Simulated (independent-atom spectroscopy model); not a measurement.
Simulated survey. Each area is atoms × Dirac-Hartree-Slater cross section × dipole angular factor (unpolarised light) × TPP-2M mean free path, with flat transmission and tabulated elemental binding energies, so there are no chemical shifts. The TPP-2M gap parameter is set to 0, which shortens the paths if the solid is an insulator. At this photon energy non-dipole terms are ignored and TPP-2M is extrapolated. Listed are full shells bound by more than 14 eV, with kinetic energy above 150 eV and area above 1 % of the strongest (a doublet is listed only if both partners pass the cuts on binding and kinetic energy, and then whole if its stronger partner passes 1 %); Auger lines and the 2s levels of N, O and F are left out, and shallow levels are bands in real solids. Conditions: photon energy 9251.7 eV, 54.7° between source and analyser; density 4.044 g/cm³.

Problem. Every element of the compound shows at least one peak. Which elements are present, and in what ratio?

```csv
binding energy (eV),relative intensity
48.9,1.2
50.6,0.88
123.0,8.5
161.3,2.2
172.4,1.3
186.0,4.6
232.3,1.7
498.0,1.4
619.3,7.0
630.8,5.1
726.6,3.0
740.5,2.2
875.0,25.8
931.0,15.0
1003.0,10.0
1071.0,5.8
1072.0,19.2
1211.0,7.0
4492.0,12.1
4557.0,100.0
4852.0,55.9
5012.0,35.8
5188.0,50.8
5359.0,19.8
5714.0,16.3
```

In this model the signal per atom, relative to the largest, is 0.931 for the peak at 4557.0, 1.00 for the peak at 5012.0, 0.508 for the peak at 4492.0.

Solution. Cs₃Sc₂I₉. Assignments: 48.9 I 4d5/2, 50.6 I 4d3/2, 123.0 I 4p, 161.3 Cs 4p3/2, 172.4 Cs 4p1/2, 186.0 I 4s, 232.3 Cs 4s, 498.0 Sc 2s, 619.3 I 3d5/2, 630.8 I 3d3/2, 726.6 Cs 3d5/2, 740.5 Cs 3d3/2, 875.0 I 3p3/2, 931.0 I 3p1/2, 1003.0 Cs 3p3/2, 1071.0 Cs 3p1/2, 1072.0 I 3s, 1211.0 Cs 3s, 4492.0 Sc 1s, 4557.0 I 2p3/2, 4852.0 I 2p1/2, 5012.0 Cs 2p3/2, 5188.0 I 2s, 5359.0 Cs 2p1/2, 5714.0 Cs 2s. Intensity over signal per atom gives I 100.0/0.931 ≈ 110, Cs 35.8/1.00 ≈ 36, Sc 12.1/0.508 ≈ 24, in the ratio 9 : 3 : 2.
